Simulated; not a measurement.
With DFT-PBE with PAW potentials, YP in the rock salt structure (Fm-3m) relaxes to a = 5.670 Å. Y has 6 nearest neighbours from 2.84 Å (octahedral); P has 6 nearest neighbours from 2.84 Å (octahedral). Against the elements it lies at -1.67 eV/atom, with no fitted shifts.

Electronic character: metallic (no gap). Gap from PBE with spin–orbit coupling: none (metallic).

The bulk modulus is 85.3 GPa. The relaxed-ion elastic constants in GPa are C11 = 199, C12 = 28.9, C44 = 46.1. The elastic constants imply a Debye temperature near 427 K. The highest mode at Γ lies at 239 cm⁻¹. Bader charges are Y +1.76, P -1.76 e.

The first step of the workflow began from a Materials Project structure, measured or hypothetical; the Crystallography Open Database files this formula in space group No. 225, but the cells were not matched. Whether it is the stable phase at ambient conditions was not checked. Symmetry was held in the PBE relaxation; of distortions, only those at the zone centre were tested. The run is not spin-polarised. As this level gives no gap, shear constants depend on the k-mesh and smearing (Fermi–Dirac, 0.1 eV here). As this level gives no gap, phonon frequencies hold no LO–TO term and depend on the k-mesh and smearing (Fermi–Dirac, 0.1 eV here). The references are the lowest solids computed at this level, not always the standard phases. Scalar-relativistic: spin–orbit coupling is off unless named, which matters more the heavier the elements.

Potentials: the later of the program's two PAW sets.
